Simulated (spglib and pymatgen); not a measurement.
# K₂PtCl₄: a form to analyse

```cif
data_Cl4K2Pt
_chemical_formula_sum 'K2 Pt1 Cl4'
_space_group_name_H-M_alt 'P4/mmm'
_space_group_IT_number 123
_space_group_name_Hall '-P 4 2'
_cell_length_a 7.01463
_cell_length_b 7.01463
_cell_length_c 4.14656
_cell_angle_alpha 90.000
_cell_angle_beta 90.000
_cell_angle_gamma 90.000
loop_
_atom_site_label
_atom_site_type_symbol
_atom_site_symmetry_multiplicity
_atom_site_Wyckoff_symbol
_atom_site_fract_x
_atom_site_fract_y
_atom_site_fract_z
_atom_site_occupancy
K1 K 2 e 0.00000 0.50000 0.50000 1
Pt1 Pt 1 a 0.00000 0.00000 0.00000 1
Cl1 Cl 4 j 0.23346 0.23346 0.00000 1
```

**Question.** Treat the ions as point charges K +1, Pt +2, Cl -1: what are the Madelung potentials and the lattice sum per formula unit?

**Answer.** Ewald energy -41.36 eV per K2PtCl4 (-3990 kJ/mol). Potentials: K (2e) -7.96 V, Pt (1a) -15.05 V, Cl (4j) 9.17 V (zero of potential: the cell average). This is the point-charge term alone, without repulsion, polarisation or covalency.

The structure is the DFT-relaxed one (GGA, GGA+U or r2SCAN) of Materials Project entry mp-22934. By spglib and pymatgen, symprec 0.01 Å.
